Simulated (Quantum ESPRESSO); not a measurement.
Field gradients of H₄IN from PBE PAW (JTH datasets; density from pw.x of a modified build of Quantum ESPRESSO, gradients reconstructed from it by a script). The input of pw.x:

```
&CONTROL
  calculation = 'scf'
  prefix = 'x'
  pseudo_dir = './pseudo'
  outdir = './out'
  tprnfor = .true.
/
&SYSTEM
  ibrav = 0
  nat = 12
  ntyp = 3
  ecutwfc = 60
  ecutrho = 240
  occupations = 'fixed'
  nbnd = 20
/
&ELECTRONS
  conv_thr = 1e-11
/
ATOMIC_SPECIES
H 1.008 H.GGA_PBE-JTH.UPF
I 126.904 I.GGA_PBE-JTH.UPF
N 14.007 N.GGA_PBE-JTH.UPF
CELL_PARAMETERS angstrom
    6.149450000000     0.000000000000     0.000000000000
    0.000000000000     6.149450000000     0.000000000000
    0.000000000000     0.000000000000     4.413680000000
ATOMIC_POSITIONS crystal
H      0.362440000000     0.500000000000     0.134690000000
H      0.000000000000     0.862440000000     0.134690000000
H      0.637560000000     0.500000000000     0.134690000000
H      0.000000000000     0.137560000000     0.134690000000
H      0.862440000000     0.000000000000     0.865310000000
H      0.500000000000     0.637560000000     0.865310000000
H      0.137560000000     0.000000000000     0.865310000000
H      0.500000000000     0.362440000000     0.865310000000
I      0.000000000000     0.500000000000     0.460532732233
I      0.500000000000     0.000000000000     0.539467267767
N      0.500000000000     0.500000000000     0.000000000000
N      0.000000000000     0.000000000000     0.000000000000
K_POINTS automatic
4 4 5 0 0 0
```
The cell was made here from a computed Materials Project entry: I9 and its equivalents moved by 0.04 Å along (0.00, 0.00, 1.00), space group kept. The parent is H4IN in P4/nmm; whether this form has been observed was not checked. Stability against distortions was not tested.

Vzz is the sum of three terms, each taken along its main axis: the smooth valence density, the ions (nucleus and frozen core) with the augmentation charges of all other spheres, and the all-electron minus smooth density in the atom's own sphere. The split hangs on the datasets.  Cores are frozen. Against all-electron runs on small test molecules, this scheme's |Vzz| missed by −3 to +1 % on H. I had no test against all-electron runs. Spin–orbit coupling is left out, a limit on I.

```tsv
site	smooth valence density	ions and other spheres	own sphere	Vzz (a.u.)
H (atoms 1, 2, 3, 4, 5, 6, …)	-1.135	1.432	(withheld)	(withheld)
I (atoms 9, 10)	0.001	-0.003	(withheld)	(withheld)
```

Q: Some entries are withheld; supply them.

A: 
- H (atoms 1, 2, 3, 4, 5, 6, …), own sphere: -0.004
- H (atoms 1, 2, 3, 4, 5, 6, …), Vzz (a.u.): 0.294
- I (atoms 9, 10), own sphere: -0.179
- I (atoms 9, 10), Vzz (a.u.): -0.181
